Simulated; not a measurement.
All numbers below come from an electronic-structure code, DFT PBE, scalar-relativistic, plane waves, PAW. The final run on the 3-atom cell used 420 eV, a Γ-centred 20×20×20 mesh, 0.10 eV smearing and no spin polarisation.

Energies over the elements count from the elements' standard structures at the same level, with no fitted energy shifts.

Question: Find a candidate tetragonal metal with formula TaW₂, with a formation energy near −0.11 eV/atom and a density near 18.16 g/cm³, in a cell of 3 atoms.

Answer: TaW₂, space group I4/mmm (No. 139). Ta is surrounded by 8 W at 2.81 Å, 2 W at 3.20 Å and 4 Ta at 3.21 Å; W has 4 W at 2.75 Å, 4 Ta at 2.81 Å, 1 Ta at 3.20 Å and 5 W at 3.21–3.31 Å.

```
Ta W
1.0
    -1.60744    1.60744    4.85261
     1.60744   -1.60744    4.85261
     1.60744    1.60744   -4.85261
Ta W
1 2
Direct
  0.00000 0.00000 0.00000
  0.67048 0.67048 0.00000
  0.32952 0.32952 0.00000
```

The volume per atom is 16.72 Å³, the density is 18.16 g/cm³ and the formation energy is −0.11 eV/atom. The gap on the 20×20×20 mesh of the 3-atom cell is 0 eV (a metal).

It was reached by relaxing an invented guess, and it needn't be the stable form of this composition. Other answers may fit too; this one was computed.

Spin–orbit coupling, which can matter for Ta and W, is left out. A later test with randomly moved atoms came back to the same energy, though modes that don't fit the test's cell weren't probed.

Wall time of the runs with 3 atoms in the input, where recorded: PBE single point, 3.3 s; PBE cell relaxation, 3.1 min. They ran on one thread of Arm Neoverse V2. Launch command: `dft run input.yaml --threads 1 --pin off --max-ram 3072MiB --backend cpu --events-out ev --progress --plain --runs-dir out`. This isn't a like-for-like benchmark. The hosts were shared with other jobs. The program was a development build.
